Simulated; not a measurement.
Values for one crystal, relaxed and computed with plane-wave PAW r²SCAN; other levels are named.

```yaml
volume_per_atom: 21.03 Å³
electronic_character: metallic (no gap)
Density of states at the Fermi level: 0.29 states/eV per atom (mean over ±0.08 eV)
Formation energy from the elements (no fitted shifts): -0.32 eV/atom
```

Which compound is it?
A) EuAl4, I4/mmm (Eu on 2a, Al on 4d, Al on 4e)
B) EuNi5, P6/mmm (Eu on 1a, Ni on 3g, Ni on 2c)
C) MoW, Cmmm (Mo on 2a, W on 2c)
D) PmIn3, Cu3Au type

A, EuAl4, I4/mmm (Eu on 2a, Al on 4d, Al on 4e)

The workflow started from a Materials Project entry (that database holds measured and hypothetical structures alike); the Crystallography Open Database copy checked does not list it. Whether it is the stable phase at ambient conditions was not checked. The cell was relaxed with r²SCAN under the symmetry of its start; whether a distortion lowers the energy is not shown. The final state is ferromagnetic, the only order run, not a proven ground state. The cell computed holds one magnetic atom, so no antiferromagnetic order was within reach. The 4f shell is in the valence, and the state reached may lie above the lowest one. Other orbital occupations within this spin state were not tried. No Hubbard U is applied. The references are the lowest solids computed at this level, not always the standard phases. Scalar-relativistic: spin–orbit coupling is off unless named, which matters more the heavier the elements.

Potentials: the later of the program's two PAW sets.
